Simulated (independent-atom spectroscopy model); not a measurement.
## X-ray reflectivity of MoS₂ / InP

Model calculation of the specular X-ray reflectivity by Parratt recursion with Névot-Croce roughness and Henke factors; no beam divergence or background; θ is the grazing angle of incidence, not 2θ. Photon energy 8047.8 eV; layers from the top.

```
layer  density (g/cm³)  thickness (nm)  roughness of its top (nm)
 MoS₂             4.41            2.82                       0.23
  InP             4.81       substrate                       0.63
```

```tsv
θ (°)	log₁₀ R
0.1	-0.02
0.15	-0.03
0.2	-0.05
0.25	-0.09
0.3	-0.33
0.35	-0.99
0.4	-1.38
0.45	-1.68
0.5	-1.93
0.55	-2.14
0.6	-2.33
0.65	-2.50
0.7	-2.66
0.75	-2.80
0.8	-2.93
0.85	-3.05
0.9	-3.16
0.95	-3.27
1	-3.37
1.05	-3.46
1.1	-3.54
1.15	-3.63
1.2	-3.70
1.25	-3.78
1.3	-3.85
1.35	-3.92
1.4	-3.98
1.45	-4.05
1.5	-4.11
1.55	-4.17
1.6	-4.23
1.65	-4.29
1.7	-4.35
1.75	-4.41
1.8	-4.47
1.85	-4.53
1.9	-4.59
1.95	-4.64
2	-4.70
2.05	-4.76
2.1	-4.81
2.15	-4.86
2.2	-4.91
2.25	-4.97
2.3	-5.02
2.35	-5.06
2.4	-5.11
2.45	-5.16
2.5	-5.21
2.55	-5.25
```

The reflectivity stays below one half from 0.3° on. Away from its ends the grid shows no minima deeper than 0.02 in log₁₀ R, and log₁₀ R is -5.3 at 2.55°.
